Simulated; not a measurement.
A comparison from first-principles data. The current through a thin insulator falls as exp(−2kd), with k the slowest decay constant of states in the gap.

sapphire serves as the reference. The Fermi level is put at mid-gap. Of the planes computed for each crystal, the one with the slowest decay is listed. Wanted: the thickness for 8 decades of attenuation, and how many decades a 2.0 nm film gains over the reference.

Computed with a plane-wave PAW program, with an older set of its potentials. plane, in the cell as filed, gap, decay constant k, slowest state: r²SCAN, complex band structure, on cells taken as filed or relaxed beforehand.

Whether these are the forms stable at ambient conditions was not checked: SrTiO3 (I4/mcm, tI20). Cells under pressure at the level used (negative: too large): sapphire −7 GPa. Spin–orbit coupling is left out unless named; no shift is given for SrTiO3 (I4/mcm, tI20).

| crystal | plane, in the cell as filed | gap on the mesh (eV) | k at mid-gap (1/Å) | planes computed | slowest state |
|---|---|---|---|---|---|
| sapphire (α-Al2O3), reference | (100) | 6.76 | 0.394 | 1 | at Γ |
| SrTiO3 (I4/mcm, tI20) | (100) | 2.33 | 0.252 | 3 | at Γ |
| 4H-SiC | (110) | 2.60 | 0.216 | 3 | at Γ |
| α-quartz SiO2 | (110) | 6.60 | 0.503 | 1 | at Γ |

Working rules: decades per nm = 2k × 10 Å/ln 10 = 8.686 k; thickness = 8/(decades per nm); extra decades of a 2.0 nm film = 2.0 × (row − reference).

### Question
Work out decades per nm, thickness and decades beyond the reference for α-quartz SiO2.

### Answer

- decades per nm: 8.686 × 0.503 = 4.369
- thickness: 8/4.369 = 1.83 nm
- decades beyond the reference: 2.0 × (4.369 − 3.422) = 1.9

### Question
Which order results for decades per nm (highest first)?

### Answer
The same steps for every row:

| crystal | decades per nm | thickness (nm) | decades beyond the reference |
|---|---|---|---|
| sapphire (α-Al2O3), reference | 3.422 | 2.34 | 0.0 |
| SrTiO3 (I4/mcm, tI20) | 2.189 | 3.65 | −2.5 |
| 4H-SiC | 1.876 | 4.26 | −3.1 |
| α-quartz SiO2 | 4.369 | 1.83 | 1.9 |

Ranking by decades per nm, highest first: α-quartz SiO2 (4.369 ± 0.26), sapphire (3.422 ± 0.21), SrTiO3 (I4/mcm, tI20) (2.189 ± 0.13), 4H-SiC (1.876 ± 0.11). The ± follows from allowances picked for this note (decay constant k 6 %), carried to first order and added in quadrature; ≈ joins neighbours closer than their two ± added in quadrature. 1 of the 3 others clearly beat the reference on this figure.

The gaps are the functional's own, as a rule smaller than measured ones, and k shrinks with them; planes not computed could decay more slowly; interface matching and symmetry filtering by the electrodes are not included. Where several phases of a formula are at hand, those over 0.1 eV/atom above the lowest were not drawn (by r²SCAN where it compared them, else by the largest value; a layered or molecular lowest phase counts only with a dispersion term); other phases could lie lower still. Crystals of Pb, Bi, Tl or Hg, those whose gap spin–orbit coupling moves by over 0.3 eV, and those of Te, I or Sb with no such test at hand were not drawn. Rows are perfect crystals in the structures named, stable or not; films, defects and interfaces will differ. Rows were sampled with a lean to familiar crystals, related or not, whatever their agreement with measurement; tables with many equal figures were not kept. Limits of the draw: gap over 1 eV, no layered crystals, primitive or conventional cells alone; no unfamiliar magnets, and cubic perovskites only if shown or known to be stable. As a rule kept out of such tables: 4f compounds, open-shell compounds run without a Hubbard term, cells found unstable in the tests at hand, cells close to a higher symmetry, and runs set to a pressure or over 12 % in volume from the crystal's fullest run.
